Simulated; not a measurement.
BW (rock salt, Fm-3m) at seven volumes, plane-wave PAW PBEsol, scaled uniformly. One row is withheld.

```
V (Å³/atom)  P (GPa)
-----------  -------
9.930              ?
10.257         22.59
10.585         10.42
10.912          0.00
11.239         -8.93
11.567        -16.58
11.894        -23.14
```

Task: Fit the shown pressures and predict the withheld one.

Result: P = (3/2)B₀(x^(7/2) − x^(5/2))[1 + (3/4)(B′ − 4)(x − 1)] with x = (V₀/V)^(2/3). Least squares on the six rows gives V₀ = 10.912 Å³/atom, B₀ = 321 GPa, B′ = 4.15. At V = 9.930, x = 1.0649 and P = 36.83 GPa. The run itself gave 36.80 GPa.

The start of the workflow was typed in or built on a structure type; neither database checked (COD, Materials Project) lists it. COD files the formula under space group No. 141, so this cell is another polymorph or a model. Its standing as an ambient phase is unchecked. The PBEsol relaxation kept the symmetry of its start; of distortions, only those at the zone centre were tested. The run is not spin-polarised. The volume moved by -19 % from the start of the relaxation. Scalar-relativistic: spin–orbit coupling is off unless named, which matters more the heavier the elements.

Potentials: the earlier of the program's two PAW sets. The files were generated under PBE; for other functionals the program regenerates the frozen cores, and for LDA and PBEsol the local potential too.
